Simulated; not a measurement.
A sound run on CdPd (P4/mmm), total moment held at 0.05 μB (DFT, PBE, PAW with the program's default frozen-core files, scalar-relativistic):

```yaml
crystal:
  lattice:
    - [3.0276, 0.0, 0.0]
    - [0.0, 3.0276, 0.0]
    - [0.0, 0.0, 3.631]
  atoms:
    - { symbol: Cd, position: [0.0, 0.0, 0.0] }
    - { symbol: Pd, position: [0.5, 0.5, 0.5], spin: 0.05 }
magnetization:
  spin_polarized: true
  initial_magnetization: 0.05
  spin_locking: { lock_magnetization: hard }
kpoints:
  mp_grid: { grid: [13, 13, 11] }
scf:
  occupations: { method: fermi_dirac, width: 0.05 }
  lower_state_search: "off"
hamiltonian:
  xc: pbe
  pseudopotentials: { kind: paw }
output:
  forces: true
  stress: true
  eigenvalues: true
```

It converged in 10 iterations. Site moments (μB): Cd1 0.01, Pd2 0.02. Cell moment 0.05 μB. Pressure 6.17 GPa.

The input is then changed, output keys apart:

```diff
-    - { symbol: Cd, position: [0.0, 0.0, 0.0] }
-    - { symbol: Pd, position: [0.5, 0.5, 0.5], spin: 0.05 }
+    - { symbol: Cd, position: [0.0, 0.0, 0.0], spin: -2.0 }
+    - { symbol: Pd, position: [0.5, 0.5, 0.5], spin: -0.5 }
-  initial_magnetization: 0.05
-  spin_locking: { lock_magnetization: hard }
```

**Question.** How does the run end?

**Answer.** The run converged. 
```
Engine: dft
Pseudopotentials: kind: paw
Pseudopotential: Cd, paw, valence charge 20, recommended cutoff 420 eV (normal), Cd.paw
Pseudopotential: Pd, paw, valence charge 18, recommended cutoff 420 eV (normal), Pd.paw
Functional definition: PBE
  parameter kappa = 0.804
  parameter beta = 0.06672455060314922
  exchange = pbe_x(kappa = kappa, mu = beta*pi^2/3)
  correlation = pbe_c(beta = beta)
Crystal: 2 atoms, lattice volume = 33.283 Å³
Basis set: ecut = 420 eV, 621 PW (Γ), exchange–correlation on 48×48×50 points (8 copies of the dense FFT grid, shifted against one another)
Bands: 25, of which v1, the nominal top of the filled ones, is band 19 counted from 1 (18 counted from 0)
Symmetry: 16 space group operations
Space group: P4/mmm (ITA 123), of the structure as read, at distance tolerance 3.2e-5 Å
Magnetic group: BNS 123.339 (UNI 999), of the structure as read, at distance tolerance 3.2e-5 Å
k-points: 168 of 1859
Non-local potential: Cd, projectors of the file, l = 0: 3, l = 1: 2, l = 2: 2, l = 3: 1
Non-local potential: Pd, projectors of the file, l = 0: 2, l = 1: 2, l = 2: 2, l = 3: 1
PAW form: soft (Blöchl's): semilocal exchange-correlation on the pseudo side does not see the compensation charge
PAW one-centre angular grid: Cd, 590 points (default); XC on 64 Gauss nodes
PAW one-centre angular grid: Pd, 590 points (default); XC on 64 Gauss nodes
[...]
  E_vpaw       = -868.524628  (= ΣTr[D̂ρ^β])
  E_aug_tail   = 0.000218  (compensation charges beyond the density's cutoff)
  E_ewald      = -5889.015659
  E_smearing   = -0.003509  (= −TS)
  E_closure    = -0.000000  (closes the sum)
  Σ components = -15228.106589   (vs F -15228.106589, Δ=0.00e0)
--- Forces (eV/Å), atoms counted from 1 ---
  atom   1  Cd    -0.00000000     0.00000000     0.00000000
  atom   2  Pd     0.00000000     0.00000000     0.00000000
  max |Σ_I F_I| component: 3.55e-30 eV/Å
--- Stress (GPa, compression-positive) ---
        5.901409       0.000000       0.000000
        0.000000       5.901409       0.000000
        0.000000       0.000000       6.731224
  P = ⅓ Tr σ = 6.1780 GPa (61.780 kbar)
--- Band table (eV; the first three rows and the last of 336) ---
  k-point 0 ↑: bands = ["-84.0850", "-65.7866", "-45.1403", "-45.1403", "-45.1135", "-31.5632", "-31.4903", "-31.4903", "9.0506", "9.2181", "9.8662", "10.0973", "10.0973", "10.3406", "14.9256", "15.3077", "16.7261", "16.7261", "16.9953", "21.5989", "26.6108", "26.6108", "27.7623", "33.1398", "33.3522"]
  k-point 1 ↑: bands = ["-84.0850", "-65.7866", "-45.1403", "-45.1403", "-45.1136", "-31.5640", "-31.4903", "-31.4903", "9.0612", "9.2425", "9.9845", "10.0998", "10.0998", "10.3443", "14.9050", "15.2841", "16.6666", "16.6666", "16.9869", "20.9515", "26.8243", "26.8243", "28.5760", "33.0043", "33.3218"]
  k-point 2 ↑: bands = ["-84.0850", "-65.7866", "-45.1403", "-45.1403", "-45.1140", "-31.5660", "-31.4903", "-31.4903", "9.0899", "9.3087", "10.1068", "10.1068", "10.3362", "10.3542", "14.8495", "15.1961", "16.5128", "16.5128", "16.9644", "19.6122", "27.4377", "27.4377", "30.4053", "32.7260", "33.2772"]
  k-point 167 ↓: bands = ["-84.0818", "-65.7769", "-45.1668", "-45.1668", "-45.1108", "-31.5593", "-31.5593", "-31.5585", "9.2991", "9.5755", "9.5843", "10.4558", "10.7511", "14.1568", "14.3713", "14.4469", "16.8006", "17.5420", "22.1479", "23.0748", "23.5414", "23.9465", "24.8811", "25.3683", "26.0559"]
```

Of two timed runs behind this (inputs of 2 atoms), the shorter needed 17 s of wall time and the longer 23 s, on one thread of Arm Neoverse V1. Launch command: `dft run input.yaml --threads 1 --pin off --max-ram 3072MiB --backend cpu --events-out ev --progress --plain --runs-dir out`. The hosts were shared, and the program was a development build.
